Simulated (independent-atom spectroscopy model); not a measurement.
## Microprobe k-ratios of SnO₂

Material: SnO₂, density 6.95 g/cm³ (nominal value). k-ratios are calculated against notional pure-element standards by Monte Carlo with 8000 tracks; absorption is included, secondary fluorescence is not, and H to Be give no line. Absorption of lines under 1 keV comes from tables that are poor there, so their k-ratios are uncertain by tens of per cent; lines near an edge of the matrix are ill-defined too.

Input settings:

```yaml
task: "epma"
elements: ["Sn", "O"]
counts: [1, 2]
density: 6.95   # g/cm^3
beam_energy: 15.0   # keV
take_off_angle: 40   # deg
```

Beam 15 keV at normal incidence, take-off angle 40°.

```csv
line,mass share (%),k-ratio,k / mass fraction,escaping fraction,mean depth (nm)
Sn Lα,78.8,0.726,0.92,0.92,220
O Kα,21.2,0.128,0.60,0.32,270
```

Run: 0.70 s of CPU time on 1 thread of Intel(R) Xeon(R) Processor @ 2.60GHz (shared host), peak memory 0.87 GiB. The time includes the standards where they had not yet been cached.
